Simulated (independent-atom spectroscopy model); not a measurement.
# Electron backscattering and penetration of SmAg

Material: SmAg, density 8.654 g/cm³ (from a cell in the Crystallography Open Database). Simulated by single-scattering Monte Carlo in a thick homogeneous target (6000 tracks per energy, so values carry statistical noise): Dirac partial-wave elastic cross sections of free atoms and continuous slowing down by the Joy-Luo formula, without straggling or secondary electrons. Tracks are followed down to 3 % of the beam energy or 100 eV, whichever is larger.

Input settings:

```yaml
task: "sem"
elements: ["Sm", "Ag"]
counts: [1, 1]
density: 8.654   # g/cm^3
beam_energy: [3, 20, 30]   # keV
tilt: 45   # deg
```

Beam tilt 45° from the normal.

```tsv
beam (keV)	backscatter coefficient	mean exit energy / beam energy	depth holding 99 % of tracks (nm)	median deposition depth (nm)	radius holding 90 % of exits (nm)
3	0.49	0.74	62	15	33
20	0.52	0.79	1000	280	580
30	0.52	0.79	2000	570	1100
```

Run: 1.5 s of CPU time on 1 thread of Intel(R) Xeon(R) Processor @ 2.60GHz (shared host), peak memory 0.87 GiB.
